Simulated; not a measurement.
RhPb:
```cif
data_PbRh
_chemical_formula_sum 'Pb1 Rh1'
_space_group_name_H-M_alt 'P 1'
_space_group_IT_number 1
_cell_length_a 3.32317
_cell_length_b 3.32317
_cell_length_c 3.32317
_cell_angle_alpha 90.000
_cell_angle_beta 90.000
_cell_angle_gamma 90.000
loop_
_space_group_symop_operation_xyz
  'x, y, z'
loop_
_atom_site_label
_atom_site_type_symbol
_atom_site_fract_x
_atom_site_fract_y
_atom_site_fract_z
_atom_site_occupancy
Pb1 Pb 0.00000 0.00000 0.00000 1
Rh1 Rh 0.50000 0.50000 0.50000 1
```

Relaxed with PBEsol.

Decompose the optical modes at the zone centre into irreducible representations, and say which are infrared and Raman allowed.

Point group m-3m: Γ_opt = T1u. Infrared: T1u. Raman: none.

Assign frequencies (DFPT, PBEsol (plane waves, PAW)).

T1u 118 cm⁻¹.

Space group Pm-3m (CsCl type). A made-up cell: these elements were put on the sites of a structure type; neither database checked (COD, Materials Project) lists it. COD files the formula under space group No. 191, so this cell is another polymorph or a model. Whether it is the stable phase at ambient conditions was not checked. Symmetry was held in the PBEsol relaxation; of distortions, only those at the zone centre were tested. No spin polarisation was allowed. As this level gives no gap, phonon frequencies hold no LO–TO term and depend on the k-mesh and smearing (Fermi–Dirac, 0.1 eV here). Scalar-relativistic: spin–orbit coupling is off unless named, which matters more the heavier the elements.

Potentials: the earlier of the program's two PAW sets. The files were generated under PBE; for other functionals the program regenerates the frozen cores, and for LDA and PBEsol the local potential too.
